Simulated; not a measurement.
K2PtCl4, first-principles data

K₂PtCl₄:
```cif
data_Cl4K2Pt
_chemical_formula_sum 'K2 Pt1 Cl4'
_space_group_name_H-M_alt 'P 1'
_space_group_IT_number 1
_cell_length_a 7.03320
_cell_length_b 7.03320
_cell_length_c 4.12770
_cell_angle_alpha 90.000
_cell_angle_beta 90.000
_cell_angle_gamma 90.000
loop_
_space_group_symop_operation_xyz
  'x, y, z'
loop_
_atom_site_label
_atom_site_type_symbol
_atom_site_fract_x
_atom_site_fract_y
_atom_site_fract_z
_atom_site_occupancy
K1 K 0.00000 0.50000 0.50000 1
K2 K 0.50000 0.00000 0.50000 1
Pt1 Pt 0.00000 0.00000 0.00000 1
Cl1 Cl 0.23277 0.76723 0.00000 1
Cl2 Cl 0.76723 0.23277 0.00000 1
Cl3 Cl 0.23277 0.23277 0.00000 1
Cl4 Cl 0.76723 0.76723 0.00000 1
```

Space group P4/mmm (No. 123); conventional cell a = 7.0332 Å, b = 7.0332 Å, c = 4.1277 Å, α = 90.00°, β = 90.00°, γ = 90.00°.

Method: DFT-r²SCAN with PAW potentials. Structure relaxed to zero pressure with the same functional. Other levels are named where they apply.

**Cell and energy**

```yaml
volume_per_atom: 29.17 Å³
density: 3.38 g/cm³
Formation energy from the elements (no fitted shifts): -1.52 eV/atom
```

**Electronic structure**

```yaml
band_gap: 2.17 eV (smallest direct gap 2.19 eV)
valence_band_maximum: at X
conduction_band_minimum: at M
electron_effective_mass: 0.64, 0.64, 5.6 mₑ (principal values)
Electron effective mass with spin–orbit coupling: 0.67, 0.67, 5.9 mₑ (principal values)
hole_effective_mass: 3.2, 5.2, 13 mₑ (principal values)
Hole effective mass with spin–orbit coupling: 3.3, 4.1, 4.1 mₑ (principal values)
HSE06 gap on the r²SCAN cell: 3.37 eV
Gap with spin–orbit coupling: 1.92 eV
```

**Mechanics**

```yaml
Bulk modulus (Birch–Murnaghan fit): 15.1 GPa
Pressure derivative B′: 5.4
```

**Charges**

```yaml
bader_charges: K +0.87, Pt +0.56, Cl -0.58 e
```

The workflow started from a Materials Project entry (that database holds measured and hypothetical structures alike); the Crystallography Open Database files this formula in space group No. 123, but the cells were not matched. Its standing as an ambient phase is unchecked. The r²SCAN relaxation kept the symmetry of its start; whether a distortion lowers the energy is not shown. The run is not spin-polarised. The references are the lowest solids computed at this level, not always the standard phases (solids in place of the gases). Spin–orbit coupling is left out wherever it is not named.

Potentials: the later of the program's two PAW sets.
